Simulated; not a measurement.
**Is this AgBiPt stable against decomposition?**

These are results of DFT PBE, scalar-relativistic, plane waves, PAW, not measurements. Settings: cutoff 420 eV, Γ-centred meshes spaced at most about 0.3 Å⁻¹, and about 0.25 Å⁻¹ or finer for metals (2π included), Gaussian smearing. No spin polarisation.

Energies over the elements count from the elements' standard structures at the same level, with no fitted energy shifts.

These are static total energies at zero pressure. These runs have no spin–orbit coupling, which can matter for Bi and Pt.

The competitors are the elements and 8 reference phases of this chemical system (from databases or known types: Ag3Bi, Ag3Pt, AgPt, AgPt3, AgPt4, Bi2Pt, BiPt, BiPt3), relaxed at the same level; other known phases may be missing.

The candidate was reached from: YbSbAu type (P6_3mc).

```cif
data_structure
_symmetry_space_group_name_H-M 'P6_3mc'
_symmetry_Int_Tables_number 186
_cell_length_a 4.3569
_cell_length_b 4.3569
_cell_length_c 8.3287
_cell_angle_alpha 90.000
_cell_angle_beta 90.000
_cell_angle_gamma 120.000
_cell_volume 136.92
loop_
_atom_site_label
_atom_site_type_symbol
_atom_site_symmetry_multiplicity
_atom_site_Wyckoff_symbol
_atom_site_fract_x
_atom_site_fract_y
_atom_site_fract_z
_atom_site_occupancy
Ag1 Ag 2 b 0.33333 0.66667 0.93016 1
Bi1 Bi 2 a 0.00000 0.00000 0.21667 1
Pt1 Pt 2 b 0.66667 0.33333 0.07917 1
```

Q: Where does it stand against these competitors?

A: Not stable. Its formation energy is 0.004 eV/atom. The lowest competing mixture at this composition is this:

| phase | space group | source | share of atoms | ΔE_f (eV/atom) |
| --- | --- | --- | --- | --- |
| Ag | - | element | 0.3333 | -0.0048 |
| BiPt | P6_3/mmc (No. 194) | Materials Project | 0.6667 | -0.270 |

The lowest database cell of Ag (-0.0048) lies slightly below the reference, hence the non-zero entry.

The mixture lies at -0.182 eV/atom, and the candidate lies 186 meV/atom above it. The candidate matches no cell in the subsets of the Crystallography Open Database and the Materials Project at hand. It is metastable at best. Whether it is a true minimum wasn't tested by phonons.
